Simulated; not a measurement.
Mg₃Sb₂ (A-La2O3 type, space group P-3m1)

```
CELL_PARAMETERS angstrom
      4.55082     0.00000     0.00000
     -2.27541     3.94112     0.00000
      0.00000     0.00000     7.18056
ATOMIC_POSITIONS crystal
  Sb 0.33333 0.66667 0.22416
  Sb 0.66667 0.33333 0.77584
  Mg 0.00000 0.00000 0.00000
  Mg 0.33333 0.66667 0.63261
  Mg 0.66667 0.33333 0.36739
```

Scan: atom 2 (Sb, nearest neighbour Mg at 2.822 Å; its periodic images, 4.6 Å or more away, move with it) is displaced along Cartesian [111], direction (0.577, 0.577, 0.577) in Cartesian axes, by s. The other atoms stay.

These are PBEsol (plane waves to 420 eV, PAW, scalar-relativistic) values and carry that method's errors. k mesh 10×10×6 (Γ-centred), Fermi-Dirac smearing 0.05 eV. E stands for the smeared free energy. Mg3Sb2 was relaxed with its symmetry unable to fall. Spin-orbit coupling is left out, though Sb is heavy. The zero of ΔE is the undisplaced structure.

Successive frames, forces in eV/Å:

| frame | ΔE (meV/cell) | F on Sb1 | F on Sb2 | F on Mg3 | F on Mg4 | F on Mg5 |
|---|---|---|---|---|---|---|
| s = -0.280 Å | 179.9 | (-0.040, -0.045, -0.276) | (0.575, 0.824, 0.885) | (-0.083, -0.037, 0.027) | (-0.413, -0.710, -0.264) | (-0.038, -0.033, -0.371) |
| s = -0.224 Å | 113.9 | (-0.031, -0.034, -0.222) | (0.485, 0.632, 0.683) | (-0.069, -0.037, 0.013) | (-0.351, -0.531, -0.193) | (-0.034, -0.030, -0.281) |
| s = -0.168 Å | 63.4 | (-0.023, -0.024, -0.167) | (0.379, 0.455, 0.494) | (-0.053, -0.033, 0.004) | (-0.276, -0.373, -0.131) | (-0.027, -0.025, -0.199) |
| s = -0.112 Å | 27.9 | (-0.015, -0.015, -0.112) | (0.262, 0.293, 0.317) | (-0.036, -0.027, -0.002) | (-0.192, -0.233, -0.077) | (-0.019, -0.018, -0.125) |

Task: What are the energy and the forces in the next frame, s = -0.056 Å?

Result: ΔE (meV/cell) = 6.9.

| atom | Fx | Fy | Fz |
|---|---|---|---|
| Sb1 | -0.007 | -0.007 | -0.056 |
| Sb2 | 0.135 | 0.142 | 0.152 |
| Mg3 | -0.018 | -0.016 | -0.004 |
| Mg4 | -0.100 | -0.109 | -0.033 |
| Mg5 | -0.010 | -0.010 | -0.059 |

(For displaced atoms, the force is minus the slope of the energy, and its curvature is a force constant, which sets phonon frequencies.)
